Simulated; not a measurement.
The relaxed structure here is a generated cell of Sn: the first start was made by placing the elements on the sites of a structure type, and the end was not matched to a known phase here, so it may be hypothetical. Known forms of Sn include space group No. 141, 227.

The end point of a relaxation of Sn. Space group P6₃/mmc (No. 194), AFLOW prototype A_hP4_194_f (as in C). All values below come from PBEsol (plane waves to 420 eV, PAW, scalar-relativistic).

```cif
data_Sn4
_chemical_formula_sum 'Sn4'
_space_group_name_H-M_alt 'P 1'
_space_group_IT_number 1
_cell_length_a 4.61034
_cell_length_b 4.61034
_cell_length_c 7.58094
_cell_angle_alpha 90.000
_cell_angle_beta 90.000
_cell_angle_gamma 120.000
loop_
_space_group_symop_operation_xyz
  'x, y, z'
loop_
_atom_site_label
_atom_site_type_symbol
_atom_site_fract_x
_atom_site_fract_y
_atom_site_fract_z
_atom_site_occupancy
Sn1 Sn 0.33333 0.66667 0.06268 1
Sn2 Sn 0.66667 0.33333 0.56268 1
Sn3 Sn 0.66667 0.33333 0.93732 1
Sn4 Sn 0.33333 0.66667 0.43732 1
```

```json
{
 "volume_per_atom": "34.89 Å³",
 "band_gap": "no gap (metallic)",
 "shortest_distances": "Sn–Sn 2.83 Å",
 "k-mesh": "12×12×6"
}
```

Band energies at high-symmetry points (eV from the Fermi level; labels of this space group; no spin-orbit coupling), from −5 eV up to 2.0 eV:

```csv
point,energies
Γ,-1.20 -1.20 -0.85 -0.36 -0.08 0.11 0.11 1.89 1.89
M,-3.60 -2.47 -2.17 -1.17 0.51 1.12
K,-3.87 -2.72 -2.72 -2.49 1.46
A,-4.14 -4.14 -0.69 -0.69 -0.69 -0.69 0.25 0.25
L,-2.06 -2.06 -1.94 -1.94 0.38 0.38 1.85 1.85
H,-3.32 -3.32 -1.63 -1.63 0.94 0.94
```

No spin polarisation in the result.

The run could not lose the symmetry of its start, so the end can be a saddle point.
